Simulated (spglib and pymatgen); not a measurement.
## NiTe: one structure

Space group P6₃/mmc (No. 194); a = 3.990 Å, b = 3.990 Å, c = 5.294 Å, α = 90.00°, β = 90.00°, γ = 120.00°

| atom | site | symmetry | x | y | z |
|---|---|---|---|---|---|
| Ni | 2a | -3m. | 0.0000 | 0.0000 | 0.0000 |
| Te | 2c | -6m2 | 0.3333 | 0.6667 | 0.2500 |

Q: Compute the powder pattern for Mo Kα radiation (λ = 0.71073 Å).

A: Simulated powder pattern, Mo Kα, λ = 0.71073 Å (kinematic, ideal powder, no thermal factors, no anomalous dispersion; the 30 strongest lines at most, above 1 %, up to 2θ = 45°):

| 2θ (°) | I/Imax (%) | hkl |
|---|---|---|
| 14.11 | 100 | (1 0 -1 1) |
| 15.43 | 3.9 | (0002) |
| 19.47 | 60 | (1 0 -1 2) |
| 20.52 | 57 | (1 1 -2 0) |
| 24.99 | 21 | (2 0 -2 1) |
| 25.78 | 6.0 | (1 1 -2 2) |
| 26.14 | 18 | (1 0 -1 3) |
| 28.44 | 19 | (2 0 -2 2) |
| 31.15 | 5.4 | (0004) |
| 32.55 | 19 | (2 1 -3 1) |
| 33.46 | 8.5 | (2 0 -2 3) |
| 35.32 | 19 | (2 1 -3 2) |
| 35.94 | 10.0 | (3 0 -3 0) |
| 37.60 | 17 | (1 1 -2 4) |
| 39.32 | 1.8 | (3 0 -3 2) |
| 39.57 | 9.7 | (2 1 -3 3) |
| 41.10 | 4.3 | (1 0 -1 5) |
| 41.74 | 5.8 | (2 2 -4 0) |
| 44.27 | 6.6 | (3 1 -4 1) |
| 44.75 | 1.2 | (2 2 -4 2) |

Structure: Materials Project mp-203, relaxed with DFT. By spglib and pymatgen, symprec 0.01 Å.
